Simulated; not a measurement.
ZrSiO4:
```
ZrSiO4
1.0
   -3.33868     3.33868     3.01175
    3.33868    -3.33868     3.01175
    3.33868     3.33868    -3.01175
Zr Si O
2 2 8
Direct
  0.00000   0.00000   0.00000
  0.75000   0.25000   0.50000
  0.50000   0.50000   0.00000
  0.25000   0.75000   0.50000
  0.13591   0.31967   0.81624
  0.06967   0.75343   0.68376
  0.50343   0.31967   0.18376
  0.06967   0.38591   0.31624
  0.61409   0.93033   0.68376
  0.68033   0.86409   0.18376
  0.24657   0.93033   0.31624
  0.68033   0.49657   0.81624
```

Relaxed with PBE. Special points in fractions of this cell's reciprocal vectors: Γ (0.000, 0.000, 0.000); X (0.000, 0.000, 0.500); M (-0.500, 0.500, 0.500); Z (0.453, 0.453, -0.453); Z0 (-0.453, 0.547, 0.453); P (0.250, 0.250, 0.250); N (0.000, 0.500, 0.000).

Problem. List the band energies nearest the valence-band maximum at these points for plane-wave PAW PBE with spin–orbit coupling.

Solution. In eV from the valence-band maximum; about four levels below and three above (degenerate sets whole), none deeper than 8.9 eV; points with the same levels are listed once.

```json
[
 {"k": "Γ", "below": "-0.53 -0.53 0.00 0.00", "above": "4.80 4.80 5.18 5.18"},
 {"k": "X", "below": "-0.59 -0.59 -0.59 -0.59", "above": "4.65 4.65 4.65 4.65"},
 {"k": "M", "below": "-0.79 -0.79 -0.79 -0.79", "above": "5.30 5.30 5.30 5.30"},
 {"k": "Z", "below": "-0.75 -0.75 -0.74 -0.74", "above": "5.21 5.21 5.38 5.38"},
 {"k": "P", "below": "-0.47 -0.47 -0.47 -0.47", "above": "4.62 4.62 4.63 4.63"},
 {"k": "N", "below": "-0.24 -0.24 -0.20 -0.20", "above": "4.77 4.77 4.99 4.99"}
]
```

Space group I4_1/amd. The cell was relaxed with PBE under the symmetry of its start. The run is not spin-polarised.

Potentials: the later of the program's two PAW sets.
